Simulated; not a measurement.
Input:

Starting cell, Cu3Au (Cu3Au type):

```yaml
crystal:
  lattice:
    - [3.73477, 0.00000, 0.00000]
    - [0.00000, 3.73477, 0.00000]
    - [0.00000, 0.00000, 3.73477]
  atoms:
    - { symbol: Cu, position: [0.00000, 0.50000, 0.50000] }
    - { symbol: Cu, position: [0.50000, 0.50000, 0.00000] }
    - { symbol: Cu, position: [0.50000, 0.00000, 0.50000] }
    - { symbol: Au, position: [0.00000, 0.00000, 0.00000] }
```

In each cell atom 1 (Cu, nearest neighbour Cu at 2.641 Å; its periodic images, 3.7 Å or more away, move with it) moves by s·(0.707, 0.707, 0.000) (along Cartesian [110]), the rest being held.

These are r2SCAN (plane waves to 500 eV, PAW, scalar-relativistic) values and carry that method's errors. k mesh 10×10×10 (Γ-centred), Fermi-Dirac smearing 0.05 eV. E stands for the smeared free energy. With partly filled bands, energies and forces of such displacements shift with the k mesh and the smearing. On this mesh the relaxed cell isn't quite at rest: it carries a pressure of -0.2 GPa (compression positive) at the zero of the scan. Cu3Au is run without spin polarisation. Cu3Au was relaxed with its symmetry unable to fall. Spin-orbit coupling is left out, though Au is heavy. ΔE is measured from the undisplaced structure.

The scan covers s from -0.260 to 0.260 Å in 11 points.

Q: Is this a single well or a double well?

A: A single well with its minimum at or next to zero displacement.

Q: Is the energy the same for equal positive and negative displacements?

A: Even: the same for both signs. With its periodic images moving along, the atom's site symmetry in this cell is 4/mmm.

Q: What is the force constant k = d²E/ds² of this move at s = 0?

A: 5.44 eV/Å².

(For displaced atoms, the force is minus the slope of the energy, and its curvature is a force constant, which sets phonon frequencies.)
